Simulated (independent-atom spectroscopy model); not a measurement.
Simulated for a thin foil from relativistic binary-encounter-Bethe cross sections with tabulated yields, Coster-Kronig feeding and branching; no absorption or detector response. Only a fixed set of main lines is modelled (Kα, Kβ; from Sc Lℓ, Lη, Lα, Lβ1-4,6,15, Lγ1-3; from Gd Mα and Mβ, which are rough), and Siegbahn partners within 80 eV are merged at their weighted mean. Lines under 0.5 % are left out. Conditions: 120 keV beam, spectrum up to 20 keV.

Problem. Every element of the compound shows at least one peak. Which elements are present, and in what ratio?

| energy (keV) | relative intensity |
| --- | --- |
| 0.525 | 100.0 |
| 0.615 | 7.7 |
| 0.628 | 2.1 |
| 0.678 | 3.5 |
| 0.693 | 0.94 |
| 0.705 | 72.3 |
| 0.718 | 20.6 |
| 0.776 | 40.1 |
| 0.791 | 11.5 |
| 0.792 | 4.1 |
| 0.866 | 2.2 |
| 6.400 | 90.6 |
| 6.925 | 44.2 |
| 7.058 | 12.2 |
| 7.649 | 6.0 |

In this model the signal per atom, relative to the largest, is 0.552 for the peak at 0.525, 1.00 for the peak at 6.400, 0.976 for the peak at 6.925.

Solution. Fe₂CoO₄. Assignments: 0.525 O Kα1,2, 0.615 Fe Lℓ, 0.628 Fe Lη, 0.678 Co Lℓ, 0.693 Co Lη, 0.705 Fe Lα1,2, 0.718 Fe Lβ1, 0.776 Co Lα1,2, 0.791 Co Lβ1, 0.792 Fe Lβ3,4, 0.866 Co Lβ3,4, 6.400 Fe Kα1,2, 6.925 Co Kα1,2, 7.058 Fe Kβ1,3, 7.649 Co Kβ1,3. Intensity over signal per atom gives O 100.0/0.552 ≈ 180, Fe 90.6/1.00 ≈ 91, Co 44.2/0.976 ≈ 45, in the ratio 4 : 2 : 1.
